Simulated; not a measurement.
## Is this HfNb3F stable against decomposition?

Level of theory: DFT PBE, scalar-relativistic, plane waves, PAW. Settings: cutoff 420 eV, Γ-centred meshes spaced at most about 0.3 Å⁻¹, and about 0.25 Å⁻¹ or finer for metals (2π included), Gaussian smearing. No spin polarisation.

Formation energies are uncorrected and refer to the elements' standard structures at the same level (F₂ as a molecule).

Temperature and zero-point effects are left out. Spin–orbit coupling, which can matter for Hf, is left out. A magnetic state wasn't ruled out in cells without spin, among them HfNb3F P4mm.


The candidate was reached from: RbNbO3 type (P4mm).

```cif
data_structure
_symmetry_space_group_name_H-M 'P4mm'
_symmetry_Int_Tables_number 99
_cell_length_a 4.4572
_cell_length_b 4.4572
_cell_length_c 6.3277
_cell_angle_alpha 90.000
_cell_angle_beta 90.000
_cell_angle_gamma 90.000
_cell_volume 125.71
loop_
_atom_site_label
_atom_site_type_symbol
_atom_site_symmetry_multiplicity
_atom_site_Wyckoff_symbol
_atom_site_fract_x
_atom_site_fract_y
_atom_site_fract_z
_atom_site_occupancy
Hf1 Hf 1 b 0.50000 0.50000 0.54584 1
Nb1 Nb 1 b 0.50000 0.50000 0.05158 1
Nb2 Nb 2 c 0.50000 0.00000 0.28052 1
F1 F 1 a 0.00000 0.00000 0.26594 1
```

Question: Into what would it decompose?

Answer: Its formation energy is 0.488 eV/atom. The lowest competing mixture at this composition is this:

```
phase    space group             source  share of atoms  ΔE_f (eV/atom)
   Hf              -            element          0.1500         -0.0012
   Nb              -            element          0.6000           0.000
 HfF4  C2/c (No. 15)  Materials Project          0.2500          -3.710
```

The lowest database cell of Hf (-0.0012) lies slightly below the reference, hence the non-zero entry.

The mixture lies at -0.928 eV/atom, and the candidate lies at least 1.42 eV/atom above it. The candidate matches no cell in the subsets of the Crystallography Open Database and the Materials Project at hand. A phase this far over the hull is unlikely to be made.
